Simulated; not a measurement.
Given:

CrGe:
```
CrGe
1.0
    4.70037     0.00000     0.00000
    0.00000     4.70037     0.00000
    0.00000     0.00000     4.70037
Cr Ge
4 4
Direct
  0.13755   0.13755   0.13755
  0.36245   0.86245   0.63755
  0.63755   0.36245   0.86245
  0.86245   0.63755   0.36245
  0.84535   0.84535   0.84535
  0.65465   0.15465   0.34535
  0.34535   0.65465   0.15465
  0.15465   0.34535   0.65465
```
The run is spin-polarised.

This is the PBEsol-relaxed structure.

Question: All from plane-wave PAW PBEsol, unless another level is named. Predict the magnetic order.

Answer: ferromagnetic.

Space group P2_13. The workflow started from a Materials Project entry (that database holds measured and hypothetical structures alike); the Crystallography Open Database copy checked does not list it. Whether it is the stable phase at ambient conditions was not checked. The cell was relaxed with PBEsol under the symmetry of its start; whether a distortion lowers the energy is not shown. The final state is ferromagnetic, chosen from 4 collinear starts compared on coarse meshes (ties went to the first, and starts can fall back to one state), not a proven ground state.

Potentials: the later of the program's two PAW sets.
